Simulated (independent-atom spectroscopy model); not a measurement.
## X-ray reflectivity of Rh / GaN

Simulated: specular X-ray reflectivity by Parratt recursion with Névot-Croce roughness and Henke factors; no beam divergence or background; θ is the grazing angle of incidence, not 2θ. Photon energy 8047.8 eV; layers from the top.

| layer | density (g/cm³) | thickness (nm) | roughness of its top (nm) |
| --- | --- | --- | --- |
| Rh | 11.09 | 2.14 | 0.37 |
| GaN | 6.15 | substrate | 0.47 |

| θ (°) | log₁₀ R |
| --- | --- |
| 0.1 | -0.02 |
| 0.15 | -0.03 |
| 0.2 | -0.04 |
| 0.25 | -0.05 |
| 0.3 | -0.08 |
| 0.35 | -0.42 |
| 0.4 | -0.80 |
| 0.45 | -1.02 |
| 0.5 | -1.20 |
| 0.55 | -1.34 |
| 0.6 | -1.47 |
| 0.65 | -1.59 |
| 0.7 | -1.70 |
| 0.75 | -1.81 |
| 0.8 | -1.91 |
| 0.85 | -2.01 |
| 0.9 | -2.11 |
| 0.95 | -2.20 |
| 1 | -2.30 |
| 1.05 | -2.40 |
| 1.1 | -2.49 |
| 1.15 | -2.59 |
| 1.2 | -2.69 |
| 1.25 | -2.80 |
| 1.3 | -2.90 |
| 1.35 | -3.00 |
| 1.4 | -3.11 |
| 1.45 | -3.22 |
| 1.5 | -3.34 |
| 1.55 | -3.45 |
| 1.6 | -3.57 |
| 1.65 | -3.69 |
| 1.7 | -3.81 |
| 1.75 | -3.94 |
| 1.8 | -4.06 |
| 1.85 | -4.18 |
| 1.9 | -4.30 |
| 1.95 | -4.42 |
| 2 | -4.52 |
| 2.05 | -4.61 |
| 2.1 | -4.69 |
| 2.15 | -4.75 |
| 2.2 | -4.80 |
| 2.25 | -4.84 |
| 2.3 | -4.87 |
| 2.35 | -4.90 |
| 2.4 | -4.92 |
| 2.45 | -4.95 |
| 2.5 | -4.97 |
| 2.55 | -5.00 |

The reflectivity stays below one half from 0.35° on. Away from its ends the grid shows no minima deeper than 0.02 in log₁₀ R, and log₁₀ R is -5.0 at 2.55°.
